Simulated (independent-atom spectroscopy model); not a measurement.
**Electron backscattering and penetration of CeCoSi**

Material: CeCoSi, density 6.807 g/cm³ (from a DFT-relaxed cell). Simulated by single-scattering Monte Carlo in a thick homogeneous target (6000 tracks per energy, so values carry statistical noise): Dirac partial-wave elastic cross sections of free atoms and continuous slowing down by the Joy-Luo formula, without straggling or secondary electrons. Tracks are followed down to 3 % of the beam energy or 100 eV, whichever is larger.

Input settings:

```yaml
task: "sem"
elements: ["Ce", "Co", "Si"]
counts: [1, 1, 1]
density: 6.807   # g/cm^3
beam_energy: [5, 30, 50]   # keV
tilt: 0   # deg
```

Beam tilt 0° from the normal.

```tsv
beam (keV)	backscatter coefficient	mean exit energy / beam energy	depth holding 99 % of tracks (nm)	median deposition depth (nm)	radius holding 90 % of exits (nm)
5	0.36	0.72	160	47	78
30	0.37	0.73	2700	800	1500
50	0.37	0.73	6300	1900	3500
```

Run: 3.5 s of CPU time on 1 thread of Intel(R) Xeon(R) Processor @ 2.60GHz (shared host), peak memory 0.87 GiB.
